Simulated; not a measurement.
Starting cell, NbAs (NbAs type, space group I4_1md):

```xyz
4
Lattice="-1.7197 1.7197 5.7965 1.7197 -1.7197 5.7965 1.7197 1.7197 -5.7965" Properties=species:S:1:pos:R:3 pbc="T T T"
Nb     0.0000     0.0000    11.5784
Nb     0.0000     1.7197     2.8836
As     0.0000     0.0000     4.8373
As     1.7197     0.0000     1.9390
```

In this cell atom 3 (As, nearest neighbour Nb at 2.603 Å; its periodic images, 3.4 Å or more away, move with it) is moved by s towards the nearest neighbour, unit vector (0.000, 0.661, -0.751); all other atoms and the cell stay fixed.

The numbers are results of PBEsol (plane waves to 420 eV, PAW, scalar-relativistic), not measurements. k mesh 15×15×15 (Γ-centred), Fermi-Dirac smearing 0.05 eV. E stands for the smeared free energy. Left out: 2 of 11 points, with atoms too close for the PAW data. With partly filled bands, energies and forces of such displacements shift with the k mesh and the smearing. F⊥ is the part of the force across the line. At this level the bands of NbAs touch or barely overlap. NbAs is run without spin polarisation. NbAs was relaxed with its symmetry unable to fall. Relaxed NbAs has the space group of a phase filed in the COD or a table of measured cells, and wasn't matched to it further. The zero of ΔE is the undisplaced structure.

Problem. Predict the ΔE (meV/cell) and |F⊥| (eV/Å) at s (Å) = -0.780, -0.624, -0.468, -0.156, 0.312, 0.468.

Solution. 
```json
[
 {"s (Å)": "-0.780", "ΔE (meV/cell)": "4362", "|F⊥| (eV/Å)": "3.740"},
 {"s (Å)": "-0.624", "ΔE (meV/cell)": "2782", "|F⊥| (eV/Å)": "2.350"},
 {"s (Å)": "-0.468", "ΔE (meV/cell)": "1540", "|F⊥| (eV/Å)": "1.269"},
 {"s (Å)": "-0.156", "ΔE (meV/cell)": "166", "|F⊥| (eV/Å)": "0.096"},
 {"s (Å)": "0.312", "ΔE (meV/cell)": "776", "|F⊥| (eV/Å)": "0.190"},
 {"s (Å)": "0.468", "ΔE (meV/cell)": "1976", "|F⊥| (eV/Å)": "0.359"}
]
```

(For displaced atoms, the force is minus the slope of the energy, and its curvature is a force constant, which sets phonon frequencies.)
